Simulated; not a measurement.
Ba2LaTaO6:
```cif
data_Ba4La2O12Ta2
_chemical_formula_sum 'Ba4 La2 Ta2 O12'
_space_group_name_H-M_alt 'C2/m'
_space_group_IT_number 12
_space_group_name_Hall '-C 2y'
_cell_length_a 10.53310
_cell_length_b 6.09449
_cell_length_c 6.16874
_cell_angle_alpha 90.000
_cell_angle_beta 125.155
_cell_angle_gamma 90.000
loop_
_atom_site_label
_atom_site_type_symbol
_atom_site_symmetry_multiplicity
_atom_site_Wyckoff_symbol
_atom_site_fract_x
_atom_site_fract_y
_atom_site_fract_z
_atom_site_occupancy
Ba1 Ba 4 i 0.24787 0.00000 0.74119 1
La1 La 2 a 0.00000 0.00000 0.00000 1
Ta1 Ta 2 d 0.00000 0.50000 0.50000 1
O1 O 8 j 0.03934 0.26899 0.31454 1
O2 O 4 i 0.27380 0.00000 0.20234 1
```
(The calculation used a cell of 10 atoms; values per cell refer to that cell.)

Relaxed at zero pressure with plane-wave PAW r²SCAN.

### Question
The volume is lowered by 3 % and shape and atoms relax at that volume. What pressure results, and how do the axes share the change?

### Answer
4.2 GPa; a -1.0 %, b -1.2 %, c -0.7 %; the energy rises by 6 meV/atom.

### Question
The gap sampled on the k-mesh is 4.15 eV before. And after?

### Answer
4.20 eV.

### Question
Give the new structure.

### Answer

Space group C2/m (No. 12); a = 10.424 Å, b = 6.022 Å, c = 6.125 Å, α = γ = 90.00°, β = 125.23°

| atom | site | symmetry | x | y | z |
|---|---|---|---|---|---|
| Ba | 4i | m | 0.2480 | 0.0000 | 0.7418 |
| La | 2a | 2/m | 0.0000 | 0.0000 | 0.0000 |
| Ta | 2d | 2/m | 0.0000 | 0.5000 | 0.5000 |
| O | 8j | 1 | 0.0414 | 0.2679 | 0.3166 |
| O | 4i | m | 0.2733 | 0.0000 | 0.1982 |

The phase is kept; no other phase was compared at this pressure.

The first step of the workflow began from a Materials Project structure, measured or hypothetical; the Crystallography Open Database copy checked does not list it. Its standing as an ambient phase is unchecked. Symmetry was held in the r²SCAN relaxation; its stability against distortions is not shown here. The run is not spin-polarised. Scalar-relativistic: spin–orbit coupling is off unless named, which matters more the heavier the elements.

Potentials: the later of the program's two PAW sets.
